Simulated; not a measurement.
Data sheet: CoAs (DFT)

CoAs:
```
CELL_PARAMETERS angstrom
      3.51058     0.00000     0.00000
     -1.75529     3.04025     0.00000
      0.00000     0.00000     4.94791
ATOMIC_POSITIONS crystal
  Co 0.00000 0.00000 0.00000
  Co 0.00000 0.00000 0.50000
  As 0.33333 0.66667 0.25000
  As 0.66667 0.33333 0.75000
```

Space group P6_3/mmc (No. 194), NiAs type; conventional cell a = b = 3.5106 Å, c = 4.9479 Å, α = β = 90.00°, γ = 120.00°.

Method: PBEsol in a plane-wave PAW code. Geometry: relaxed at this level of theory. Other levels are named where they apply.

Cell and energy:

| Item | Result |
|---|---|
| Volume per atom | 13.20 Å³ |
| Density | 8.42 g/cm³ |
| Formation energy from the elements (no fitted shifts) | -0.33 eV/atom |

Electronic structure:

| Item | Value |
|---|---|
| Electronic character | metallic (no gap) |
| Density of states at the Fermi level | 0.59 states/eV per atom (mean over ±0.08 eV) |

Magnetism:

| Property | Value |
|---|---|
| Magnetic order | non-magnetic (starting moments vanished) |

Mechanics:

| Quantity | Result |
|---|---|
| Bulk modulus (Birch–Murnaghan fit) | 184 GPa |
| Pressure derivative B′ | 4.8 |
| Elastic constants (relaxed ions, GPa) | C11 = 265, C12 = 156, C13 = 123, C33 = 325, C44 = 113 |
| Mechanical stability | stable (all eigenvalues of C positive) |
| Hill bulk and shear moduli | 184 and 81.9 GPa |
| Young's modulus | 214 GPa |
| Poisson's ratio | 0.31 |
| Debye temperature from the elastic constants | 439 K |

Phonons:

| Property | Value |
|---|---|
| Highest zone-centre frequency | 327 cm^-1 |
| Zone-centre stability | no imaginary mode at Γ |

The start of the workflow was typed in or built on a structure type; neither database checked (COD, Materials Project) lists it. COD files the formula under space group No. 63, so this cell is another polymorph or a model. Its standing as an ambient phase is unchecked. The cell was relaxed with PBEsol under the symmetry of its start. The workflow began spin-polarised and lost its moments. The volume moved by -19 % from the start of the relaxation. As this level gives no gap, shear constants depend on the k-mesh and smearing (Fermi–Dirac, 0.1 eV here). As this level gives no gap, phonon frequencies hold no LO–TO term and depend on the k-mesh and smearing (Fermi–Dirac, 0.1 eV here). On the denser mesh and wider smearing of the elastic run this cell carries a stress of 0.3 GPa. The references are the lowest solids computed at this level, not always the standard phases. Spin–orbit coupling is left out wherever it is not named.

Potentials: the earlier of the program's two PAW sets. The files were generated under PBE; for other functionals the program regenerates the frozen cores, and for LDA and PBEsol the local potential too.
